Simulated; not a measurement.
SrGa4:
```cif
data_Ga8Sr2
_chemical_formula_sum 'Sr2 Ga8'
_space_group_name_H-M_alt 'I4/mmm'
_space_group_IT_number 139
_space_group_name_Hall '-I 4 2'
_cell_length_a 4.40001
_cell_length_b 4.40001
_cell_length_c 10.61567
_cell_angle_alpha 90.000
_cell_angle_beta 90.000
_cell_angle_gamma 90.000
loop_
_atom_site_label
_atom_site_type_symbol
_atom_site_symmetry_multiplicity
_atom_site_Wyckoff_symbol
_atom_site_fract_x
_atom_site_fract_y
_atom_site_fract_z
_atom_site_occupancy
Sr1 Sr 2 a 0.00000 0.00000 0.00000 1
Ga1 Ga 4 e 0.00000 0.00000 0.38260 1
Ga2 Ga 4 d 0.00000 0.50000 0.25000 1
```
(The calculation used a cell of 5 atoms; values per cell refer to that cell.)

Relaxed at zero pressure with PBEsol (plane waves, PAW).

Task: The volume is lowered by 3 % and shape and atoms relax at that volume. What pressure results, and how do the axes share the change?

Result: 1.8 GPa; a -1.1 %, b -1.1 %, c -0.8 %; the energy rises by 3 meV/atom.

Task: Give the new structure.

Result: 
Space group I4/mmm (No. 139); a = 4.351 Å, b = 4.351 Å, c = 10.532 Å, α = 90.00°, β = 90.00°, γ = 90.00°

```tsv
atom	site	symmetry	x	y	z
Sr	2a	4/mmm	0.0000	0.0000	0.0000
Ga	4e	4mm	0.0000	0.0000	0.3830
Ga	4d	-4m2	0.0000	0.5000	0.2500
```

The phase is kept; no other phase was compared at this pressure.

The workflow started from an entry of the Crystallography Open Database (COD). Whether it is the stable phase at ambient conditions was not checked. The PBEsol relaxation kept the symmetry of its start; whether a distortion lowers the energy is not shown. Axis ratios of metals converge slowly with the k-mesh, so a and c are less sure than the volume.

Potentials: the later of the program's two PAW sets.
